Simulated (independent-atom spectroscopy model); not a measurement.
Core-loss edges of CaNiGeH

Material: CaNiGeH, density 4.612 g/cm³ (from a cell in the Crystallography Open Database). Simulated for a thin specimen: atoms × partial cross section (first Born approximation, Dirac-Hartree-Slater continuum), single scattering, no white lines or giant resonances. Listed are K, p, d and f edges from 35 to 3200 eV; where a pair is split by more than 0.35 of the window only the lower edge is given, and overlap of windows is ignored.

Conditions: 200 keV beam, collection semi-angle 20 mrad, window 100 eV.

```
edge (eV)  assignment  relative intensity  cross section (b)
       66     Ni M2,3               100.0              31700
      121     Ge M2,3                46.3              14700
      346     Ca L2,3                43.8              13900
      853     Ni L2,3                 6.4               2030
     1217     Ge L2,3                 2.7                861
```

Question: How do the shares of the listed intensity compare with the atomic fractions?

Answer: Ni: 53.4 % of the intensity, 25.0 % of the atoms; Ge: 24.6 % of the intensity, 25.0 % of the atoms; Ca: 22.0 % of the intensity, 25.0 % of the atoms. Partial cross sections fall steeply with edge energy. No peak is listed for H (not excited, outside the range or under the cut).
